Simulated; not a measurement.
An input:

Input:
```yaml
crystal:
  lattice:
    - [3.7754994974, 0.0, 0.0]
    - [0.0, 3.7754994974, 0.0]
    - [0.0, 0.0, 3.7754994974]
  atoms:
    - { symbol: Sc, position: [0.0, 0.0, 0.0] }
    - { symbol: Co, position: [0.0, 0.5, 0.5] }
    - { symbol: Co, position: [0.5, 0.0, 0.5] }
    - { symbol: Co, position: [0.5, 0.5, 0.0] }
    - { symbol: C, position: [0.5, 0.5, 0.5] }
kpoints:
  mp_grid: { grid: [11, 11, 11] }
hamiltonian:
  xc: r2scan
  pseudopotentials: { kind: paw }
scf:
  occupations: { method: gaussian, width: 0.05 }
relax:
  f_tol: 0.01
  max_steps: 60
  cell: { stress_tol: 0.03 }
output: { eigenvalues: true }
```

Problem. How many symmetry operations and irreducible k-points will the run report?

Solution. 48 operations, 56 of 1331 k-points.

Problem. With a cutoff of 500 eV, how many plane waves at Γ?

Solution. 1357.

It took around 30 core-seconds (rough) on shared server cores.

Space group Pm-3m (anti-perovskite). The first step of the workflow began from a Materials Project structure, measured or hypothetical; the Crystallography Open Database copy checked does not list it. Its standing as an ambient phase is unchecked. The cell was relaxed with r²SCAN under the symmetry of its start; its stability against distortions is not shown here. The run is not spin-polarised.

Potentials: the later of the program's two PAW sets.

The program is a plane-wave DFT code.
